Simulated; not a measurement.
Calculated with an electronic-structure code: Cs2KBiO6, settings compared

Run with:

```bash
dft run input.yaml --threads 1 --pin off --max-ram 2560MiB --backend cpu --events-out ev --progress --plain --runs-dir out
```

input.yaml:

```yaml
crystal:
  lattice:
    - [0.0, 4.649051, 4.649051]
    - [4.649051, 0.0, 4.649051]
    - [4.649051, 4.649051, 0.0]
  atoms:
    - { symbol: Bi, position: [0.0, 0.0, 0.0] }
    - { symbol: K, position: [0.5, 0.5, 0.5] }
    - { symbol: O, position: [0.765, 0.235, 0.235] }
    - { symbol: O, position: [0.235, 0.765, 0.235] }
    - { symbol: O, position: [0.235, 0.765, 0.765] }
    - { symbol: O, position: [0.765, 0.235, 0.765] }
    - { symbol: O, position: [0.235, 0.235, 0.765] }
    - { symbol: O, position: [0.765, 0.765, 0.235] }
    - { symbol: Cs, position: [0.25, 0.25, 0.25] }
    - { symbol: Cs, position: [0.75, 0.75, 0.75] }
  symmetry: { tolerance: 0.0003 }
kpoints:
  mp_grid: { grid: [4, 4, 4], shift: [0, 0, 0] }
magnetization:
  spin_polarized: false
scf:
  occupations: { method: fermi_dirac }
hamiltonian:
  pseudopotentials: { kind: paw }
  xc: pbe
basis:
  ecutwfc: 420
output:
  forces: true
  stress: true
  eigenvalues: true
```

Origin of the cell: a known structure type with other elements, at an estimated volume, so it need not be a known compound.

The smearing width isn't typed, so it takes its default of 0.1 eV.

Output of this run (shortened):

```
Pseudopotentials: kind: paw
Pseudopotential: Bi, paw, valence charge 15, recommended cutoff 420 eV (normal), Bi.paw
Pseudopotential: K, paw, valence charge 9, recommended cutoff 420 eV (normal), K.paw
Pseudopotential: O, paw, valence charge 6, recommended cutoff 420 eV (normal), O.paw
Pseudopotential: Cs, paw, valence charge 9, recommended cutoff 420 eV (normal), Cs.paw
Functional definition: PBE
  exchange = pbe_x(kappa = kappa, mu = beta*pi^2/3)
  correlation = pbe_c(beta = beta)
Crystal: 10 atoms, lattice volume = 200.966 Å³
Basis set: ecut = 420 eV, 3839 PW (Γ), exchange–correlation on 90×90×90 points (8 copies of the dense FFT grid, shifted against one another)
Bands: 49, of which v1, the nominal top of the filled ones, is band 39 counted from 1 (38 counted from 0)
Symmetry: 48 space group operations
[… 10 lines left out …]
Initial density: superposition of atomic densities (neutral atoms: chi_scale 0, normalization atom), corrected by the library's trained network
Functional: x = pbe(κ = 0.804, μ = 0.219515), c = pbe(β = 0.066725)
SCF iter   1: F=—  HF=-28671.082755 eV  Δρ=6.87e-3  dr2=2.60e-2  defer=7
SCF iter   2: F=—  HF=-28671.078786 eV  Δρ=3.06e-3  dr2=5.87e-3  defer=8
SCF iter   3: F=—  HF=-28671.077242 eV  Δρ=2.90e-4  dr2=1.33e-4  defer=8
SCF iter   4: F=—  HF=-28671.077269 eV  Δρ=6.82e-5  dr2=8.04e-6  defer=8
SCF iter   5: F=—  HF=-28671.077364 eV  Δρ=1.95e-5  dr2=7.54e-7  defer=8
SCF iter   6: F=—  HF=-28671.077364 eV  Δρ=8.20e-6  dr2=1.33e-7
SCF iter   7: F=-28671.077364 eV  HF=-28671.077364 eV  Δρ=1.09e-6  dr2=2.58e-9
SCF 1 converged in 7 iterations: F = -28671.077364 eV  dr2 = 2.58e-9
SCF converged after 7 iterations
Free energy (F): -28671.077364 eV
Harris-Foulkes:  -28671.077364 eV  (|F-HF|=1.08e-9)
Internal energy: -28670.473583 eV  (E = F + TS)
E sigma→0 (E₀):  -28670.775473 eV
Entropy (-TS):   -0.603781 eV (-60.378 meV/atom)
Fermi energy:    3.890742 eV
--- Per-component energies (eV) ---
  E_band       = -382.994408
  E_kinetic    = 1871.513860
  E_local      = -5222.158642  (includes V_loc(G=0)·N_el)
  E_nonlocal   = 933.809677
  E_hartree    = 1861.063180
  E_xc         = -1068.415828
  E_vxc        = -1114.643855  (∫ρ·V_xc dr)
  E_paw        = -22528.354725  (= ΣΔE_a)
  E_vpaw       = -573.654242  (= ΣTr[D̂ρ^β])
  E_aug_tail   = 0.013227  (compensation charges beyond the density's cutoff)
  E_ewald      = -4517.944332
  E_smearing   = -0.603781  (= −TS)
  Σ components = -28671.077364   (vs F -28671.077364, Δ=0.00e0)
--- Forces (eV/Å), atoms counted from 1 ---
  atom   1  Bi    -0.000000     0.000000    -0.000000
  atom   2  K      0.000000    -0.000000    -0.000000
  atom   3  O     -1.543827     0.000000     0.000000
[… 2 lines left out …]
  atom   6  O      0.000000     1.543827    -0.000000
  atom   7  O     -0.000000    -0.000000    -1.543827
  atom   8  O      0.000000    -0.000000     1.543827
  atom   9  Cs     0.000000    -0.000000    -0.000000
  atom  10  Cs     0.000000     0.000000    -0.000000
  max |Σ_I F_I| component: 4.47e-16 eV/Å
--- Stress (GPa, compression-positive) ---
        0.460265      -0.000000       0.000000
        0.000000       0.460265       0.000000
       -0.000000      -0.000000       0.460265
  P = ⅓ Tr σ = 0.4603 GPa (4.603 kbar)
```

The same input was run again with these changes:

1. `scf.occupations.method` fermi_dirac → gaussian; `scf.occupations.width` default → 0.3; `basis.ecutwfc` 420 → "25.7 Ry"
2. `accuracy` default → medium; `kpoints.mp_grid.grid` [4, 4, 4] → [3, 3, 3]
3. `scf.eigensolver.kind` default → davidson; `basis.precision` default → f64; `basis.ecutwfc` 420 → "600 eV"
4. `kpoints.mp_grid.kspacing` default → 0.3; `scf.max_iter` default → 100

```
 run            end  SCF iterations  P (GPa)  max force component (eV/Å)  moment (μB)  ΔE(σ→0) (meV/atom)
base      converged               7     0.46                       1.544            –                   0
   1      converged               7     0.43                       1.527            –               51.68
   2      converged               7     0.43                       1.538            –               -0.22
   3      converged               6     0.46                       1.546            –               -3.85
   4  input refused               0        –                           –            –                   –
```

Energies are compared only where functional, datasets, charge and starting cell are the same.

Not properties of the system: run 1 (too coarse or loose: `scf.occupations.width` = 0.3, `basis.ecutwfc` = "25.7 Ry").

Caveats of the base run: no spin, though holes on the anions or broken bonds may carry moments; no spin-orbit coupling, though heavy elements are present.

Run 1: the cutoff lies below the datasets' advice; wide smearing.
Run 2: the k mesh is coarse if the cell is a metal.

The base run took 7.8 s on 1 thread of Intel(R) Xeon(R) Platinum 8259CL CPU @ 2.50GHz (Skylake/Cascade Lake), with other jobs on the host, peak memory 0.55 GiB, from the program's own first density.
